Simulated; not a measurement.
Y2F2N:
```xyz
5
Lattice="3.4059 0.0000 0.0000 -1.7030 2.9496 0.0000 0.0000 0.0000 37.0000" Properties=species:S:1:pos:R:3 pbc="T T F"
F      0.0000     0.0000    15.7833
Y      1.7030     0.9832    17.1198
N      0.0000     0.0000    18.5000
Y      0.0000     1.9664    19.8802
F      0.0000     0.0000    21.2167
```
The run is spin-polarised and ferromagnetic, with a small moment of about 0.2 μB on each Y.
The layer is periodic in x and y and isolated along z.

In-plane strain on the PBE-relaxed layer, atoms relaxed; PBE in a plane-wave PAW code. Strained cells keep their symmetry and size, so buckling under compression is not allowed; words on stability below refer to the unstrained layer.

```csv
strain x / y (%),ΔE (meV/atom),tension xx (N/m),tension yy (N/m),thickness (Å),work function (eV)
-4 / -4,(withheld),(withheld),(withheld),(withheld),(withheld)
-2 / -2,10.6,-4.40,-4.40,5.49,4.31
-1 / 0,1.0,-1.57,-0.54,5.45,4.23
0 / 0,0.0,0.00,0.00,5.43,4.20
1 / 0,0.9,1.49,0.52,5.42,4.18
2 / 2,(withheld),(withheld),(withheld),(withheld),(withheld)
4 / 4,38.7,7.18,7.18,5.35,4.07
```

### Question
What belongs in the gaps?

### Answer

- -4 / -4, ΔE (meV/atom): 43.9
- -4 / -4, tension xx (N/m): -9.39
- -4 / -4, tension yy (N/m): -9.39
- -4 / -4, thickness (Å): 5.55
- -4 / -4, work function (eV): 4.45
- 2 / 2, ΔE (meV/atom): 10.0
- 2 / 2, tension xx (N/m): 3.84
- 2 / 2, tension yy (N/m): 3.84
- 2 / 2, thickness (Å): 5.39
- 2 / 2, work function (eV): 4.12

Space group P-3m1 (M2XT2 MXene (hcp sites)-type). The layer was typed in or built on a layer type; whether it exists free-standing was not checked. The PBE relaxation kept the symmetry of its start; whether a distortion lowers the energy is not shown. Magnetic state: ferromagnetic, the only order run, not a proven ground state. No Hubbard U is applied. Spin–orbit coupling is left out wherever it is not named.

Potentials: the later of the program's two PAW sets.
